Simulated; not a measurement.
Ce₂SbO₂:
```xyz
5
Lattice="-1.9680 1.9680 6.2900 1.9680 -1.9680 6.2900 1.9680 1.9680 -6.2900" Properties=species:S:1:pos:R:3 pbc="T T T"
Sb     0.0000     0.0000     0.0000
O      1.9680     0.0000     3.1450
O      0.0000     1.9680     3.1450
Ce     0.0000     0.0000     4.3537
Ce     0.0000     0.0000     8.2262
```
Starting moments (μB, in the order of the atoms Sb O O Ce Ce): -0.1 0.0 0.0 0.6 0.6.

Relaxed with PBEsol. Special points in fractions of this cell's reciprocal vectors: Γ (0.000, 0.000, 0.000); X (0.000, 0.000, 0.500); P (0.250, 0.250, 0.250); N (0.000, 0.500, 0.000); M (0.500, 0.500, -0.500); S (0.274, 0.726, -0.274); S0 (-0.274, 0.274, 0.274); R (-0.049, 0.049, 0.500); G (0.500, 0.500, -0.049).

### Question
List the band energies nearest the Fermi level at these points for DFT-PBEsol with PAW potentials.

### Answer
In eV from the Fermi level; about four levels below and three above (degenerate sets whole), none deeper than 8.9 eV; points with the same levels are listed once.

| k | below | above |
|---|---|---|
| Γ ↑ | -0.26 -0.26 -0.14 -0.10 -0.01 | 0.11 0.12 0.12 |
| X ↑ | -3.98 -3.01 -2.96 -1.75 | 0.02 0.04 0.04 |
| P ↑ | -4.02 -4.02 -2.99 -2.99 -1.77 | 0.03 0.03 0.08 |
| N ↑ | -2.85 -1.57 -0.47 -0.06 | 0.02 0.06 0.15 |
| M ↑ | -0.44 -0.44 -0.19 -0.10 | 0.01 0.11 0.21 0.21 |
| S ↑ | -2.86 -1.54 -0.49 -0.06 | 0.02 0.07 0.13 |
| R ↑ | -3.91 -2.93 -2.83 -1.71 | 0.02 0.04 0.04 |
| Γ ↓ | -4.22 -4.22 -1.20 -0.16 -0.16 | 0.18 0.32 0.35 |
| X ↓ | -3.97 -3.01 -2.96 -1.72 | 0.31 0.33 0.49 |
| P ↓ | -4.02 -4.02 -2.99 -2.99 -1.73 | 0.32 0.32 0.50 0.50 |
| N ↓ | -4.40 -2.82 -1.56 -0.34 | 0.24 0.44 0.45 |
| M ↓ | -4.12 -4.12 -2.49 -0.32 -0.32 | 0.07 0.34 0.40 |
| S ↓ | -4.30 -2.84 -1.53 -0.37 | 0.22 0.42 0.47 |
| R ↓ | -3.91 -2.93 -2.83 -1.68 | 0.32 0.34 0.48 |

Space group I4/mmm. The workflow started from an entry of the Crystallography Open Database (COD). Whether it is the stable phase at ambient conditions was not checked. Symmetry was held in the PBEsol relaxation; its stability against distortions is not shown here. The relaxed cell is far shorter along c than the measured one (13.70 Å), and the levels belong to this shortened cell. The final state is ferromagnetic, the only order run, not a proven ground state. Caveat: open 4f shells can settle in a state that is not the lowest. No Hubbard U is applied. The compound may be a true metal, but semilocal functionals without U, or a wrong spin order, can also close a gap. Scalar-relativistic: spin–orbit coupling is off unless named, which matters more the heavier the elements.

Potentials: the later of the program's two PAW sets.
